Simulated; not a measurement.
A relaxation computed with an electronic-structure code, from input to last step.

```yaml
crystal:
  lattice:
    - [4.1775171787, 0.0, 0.0]
    - [-2.0887585894, 3.6178360015, 0.0]
    - [0.0, 0.0, 4.7543594384]
  atoms:
    - { symbol: Sr, position: [0.0, 0.0, 0.0] }
    - { symbol: Al, position: [0.6666666667, 0.3333333333, 0.5] }
    - { symbol: Cu, position: [0.3333333333, 0.6666666667, 0.5] }
basis:
  ecutwfc: 420
kpoints:
  mp_grid: { grid: [12, 12, 10] }
hamiltonian:
  xc: pbe
scf:
  occupations: { method: gaussian, width: 0.1 }
output:
  forces: true
  stress: true
  eigenvalues: true
relax:
  adjacent_minimum: "off"
  f_tol: 0.01
  max_steps: 60
  cell: { stress_tol: 0.1 }
```

```bash
dft run input.yaml --threads 1 --pin off --max-ram 1331MiB --backend cpu --events-out ev --progress --plain --runs-dir out
```

Theory: DFT PBE, scalar-relativistic, plane waves, PAW.

Of 9 frames 9 are shown, positions in Å and forces in eV/Å; the SCF threshold varies from step to step. Steps run on the plane waves of an earlier cell, with a Pulay correction in the pressure. The basis is chosen afresh for the last frame, the zero of the energies, and at times for earlier ones too; energy and pressure step there, also at an unchanged geometry. The mark taken_back stands on steps that the optimiser undid.

```xyz
3
Lattice="4.1775 0.0000 0.0000 -2.0888 3.6178 0.0000 0.0000 0.0000 4.7544" Properties=species:S:1:pos:R:3:forces:R:3 pbc="T T T" step=1 free_energy_over_end_meV_per_atom=26.73 pressure_GPa=3.40
Sr    0.0000    0.0000    0.0000    0.0000    0.0000    0.0000
Al    2.0888    1.2059    2.3772    0.0000    0.0000    0.0000
Cu    0.0000    2.4119    2.3772    0.0000    0.0000    0.0000
3
Lattice="4.2493 0.0000 0.0000 -2.1247 3.6800 0.0000 0.0000 0.0000 4.8063" Properties=species:S:1:pos:R:3:forces:R:3 pbc="T T T" step=2 free_energy_over_end_meV_per_atom=10.75 pressure_GPa=0.98
Sr    0.0000    0.0000    0.0000    0.0000    0.0000    0.0000
Al    2.1247    1.2267    2.4032    0.0000    0.0000    0.0000
Cu    0.0000    2.4533    2.4032    0.0000    0.0000    0.0000
3
Lattice="4.3058 0.0000 0.0000 -2.1529 3.7289 0.0000 0.0000 0.0000 4.7586" Properties=species:S:1:pos:R:3:forces:R:3 pbc="T T T" step=3 free_energy_over_end_meV_per_atom=5.94 pressure_GPa=0.00
Sr    0.0000    0.0000    0.0000    0.0000    0.0000    0.0000
Al    2.1529    1.2430    2.3793    0.0000    0.0000    0.0000
Cu    0.0000    2.4859    2.3793    0.0000    0.0000    0.0000
3
Lattice="4.3450 0.0000 0.0000 -2.1725 3.7629 0.0000 0.0000 0.0000 4.6431" Properties=species:S:1:pos:R:3:forces:R:3 pbc="T T T" step=4 free_energy_over_end_meV_per_atom=3.06 pressure_GPa=-0.04
Sr    0.0000    0.0000    0.0000    0.0000    0.0000    0.0000
Al    2.1725    1.2543    2.3215    0.0000    0.0000    0.0000
Cu    0.0000    2.5086    2.3215    0.0000    0.0000    0.0000
3
Lattice="4.3798 0.0000 0.0000 -2.1899 3.7930 0.0000 0.0000 0.0000 4.5429" Properties=species:S:1:pos:R:3:forces:R:3 pbc="T T T" step=5 free_energy_over_end_meV_per_atom=1.52 pressure_GPa=-0.09
Sr    0.0000    0.0000    0.0000    0.0000    0.0000    0.0000
Al    2.1899    1.2643    2.2715    0.0000    0.0000    0.0000
Cu    0.0000    2.5287    2.2715    0.0000    0.0000    0.0000
3
Lattice="4.4534 0.0000 0.0000 -2.2267 3.8568 0.0000 0.0000 0.0000 4.3117" Properties=species:S:1:pos:R:3:forces:R:3 pbc="T T T" step=6 free_energy_over_end_meV_per_atom=1.92 pressure_GPa=0.10 taken_back
Sr    0.0000    0.0000    0.0000    0.0000    0.0000    0.0000
Al    2.2267    1.2856    2.1558    0.0000    0.0000    0.0000
Cu    0.0000    2.5712    2.1558    0.0000    0.0000    0.0000
3
Lattice="4.4012 0.0000 0.0000 -2.2006 3.8115 0.0000 0.0000 0.0000 4.4729" Properties=species:S:1:pos:R:3:forces:R:3 pbc="T T T" step=7 free_energy_over_end_meV_per_atom=0.72 pressure_GPa=-0.03
Sr    0.0000    0.0000    0.0000    0.0000    0.0000    0.0000
Al    2.2006    1.2705    2.2364    0.0000    0.0000    0.0000
Cu    0.0000    2.5410    2.2364    0.0000    0.0000    0.0000
3
Lattice="4.4194 0.0000 0.0000 -2.2097 3.8273 0.0000 0.0000 0.0000 4.4163" Properties=species:S:1:pos:R:3:forces:R:3 pbc="T T T" step=8 free_energy_over_end_meV_per_atom=0.42 pressure_GPa=0.00
Sr    0.0000    0.0000    0.0000    0.0000    0.0000    0.0000
Al    2.2097    1.2758    2.2081    0.0000    0.0000    0.0000
Cu    0.0000    2.5516    2.2081    0.0000    0.0000    0.0000
3
Lattice="4.4194 0.0000 0.0000 -2.2097 3.8273 0.0000 0.0000 0.0000 4.4163" Properties=species:S:1:pos:R:3:forces:R:3 pbc="T T T" step=9 free_energy_over_end_meV_per_atom=0.00 pressure_GPa=0.03
Sr    0.0000    0.0000    0.0000    0.0000    0.0000    0.0000
Al    2.2097    1.2758    2.2081    0.0000    0.0000    0.0000
Cu    0.0000    2.5516    2.2081    0.0000    0.0000    0.0000
```

Run time: the PBE cell relaxation behind this (3 atoms in its input) took 2.6 min on one thread (processor not recorded). The program was a development build.
